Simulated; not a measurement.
The numbers come from plane-wave PAW DFT: r2SCAN, no spin polarisation, 500 eV, 8×8×8 Γ-centred k points, fermi-dirac occupations (width 0.1 eV). Nothing was relaxed.

Computed maps in the lattice plane spanned by b (left to right, 5.52 Å, 17 points from zero) and c (bottom to top, 5.52 Å, 17 points from zero), 60° apart, at height 0.625 along a. The fields are smooth PAW ones with compensation charges, not the true ones near nuclei.

Valence density. Digits on a logarithmic scale: 0 up to 0.03 e/Å³, each further digit a factor of 1.6, 9 from 1.3 e/Å³ up:
```
44433444456676655
55444445555555555
66654456666655556
77765456777765556
76677556776776557
75257656773377656
77447755675367656
67767765567777655
56777765556777654
44566655555666654
34445555665555544
44444456777654444
44443456777775443
44444446764576543
44444445774267644
34444444677567654
43444434567777654
```

**Question.** The cell is ZrP$_{2}$. Which atoms lie within 0.2 Å of this plane, and where (fractions of b and c)?

**Answer.** P at (0.62, 0.62), P at (0.62, 0.12), P at (0.12, 0.62). The whole cell:
```
Zr P
1.0
     0.00000    3.89971    3.89971
     3.89971    0.00000    3.89971
     3.89971    3.89971    0.00000
Zr P
2 4
Direct
  0.00000 0.00000 0.00000
  0.25000 0.25000 0.25000
  0.62500 0.62500 0.62500
  0.12500 0.62500 0.62500
  0.62500 0.62500 0.12500
  0.62500 0.12500 0.62500
```

Origin: a known structure type with other elements, at an estimated volume, so it need not be a known compound. Caveats: many states at the Fermi level without spin polarisation, so a magnetic state may lie lower; atoms or cell far from equilibrium.

Run time: the run behind this (6 atoms in its input) took 51 s (wall time) on one thread (processor not recorded). The program was a development build.
